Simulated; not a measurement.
Input:

Hf2C:
```cif
data_C2Hf4
_chemical_formula_sum 'Hf4 C2'
_space_group_name_H-M_alt 'P 1'
_space_group_IT_number 1
_cell_length_a 3.58416
_cell_length_b 3.58416
_cell_length_c 6.79472
_cell_angle_alpha 90.000
_cell_angle_beta 90.000
_cell_angle_gamma 90.000
loop_
_space_group_symop_operation_xyz
  'x, y, z'
loop_
_atom_site_label
_atom_site_type_symbol
_atom_site_fract_x
_atom_site_fract_y
_atom_site_fract_z
_atom_site_occupancy
Hf1 Hf 0.00000 0.00000 0.00000 1
Hf2 Hf 0.50000 0.50000 0.00000 1
Hf3 Hf 0.50000 0.00000 0.36920 1
Hf4 Hf 0.00000 0.50000 0.63080 1
C1 C 0.50000 0.00000 0.72918 1
C2 C 0.00000 0.50000 0.27082 1
```

This is the PBEsol-relaxed structure.

Problem. All from PBEsol in a plane-wave PAW code, unless another level is named. Estimate the electronic character.

Solution. metallic (no gap).

Problem. What about the density of states at the Fermi level?

Solution. 0.39 states/eV per atom (mean over ±0.08 eV).

Problem. What about the formation energy from the elements (no fitted shifts)?

Solution. 0.099 eV/atom.

Space group P4/nmm. A made-up cell: these elements were put on the sites of a structure type; neither database checked (COD, Materials Project) lists it. Whether it is the stable phase at ambient conditions was not checked. Symmetry was held in the PBEsol relaxation; of distortions, only those at the zone centre were tested. No spin polarisation was allowed. The references are the lowest solids computed at this level, not always the standard phases. Scalar-relativistic: spin–orbit coupling is off unless named, which matters more the heavier the elements.

Potentials: the earlier of the program's two PAW sets. The files were generated under PBE; for other functionals the program regenerates the frozen cores, and for LDA and PBEsol the local potential too.
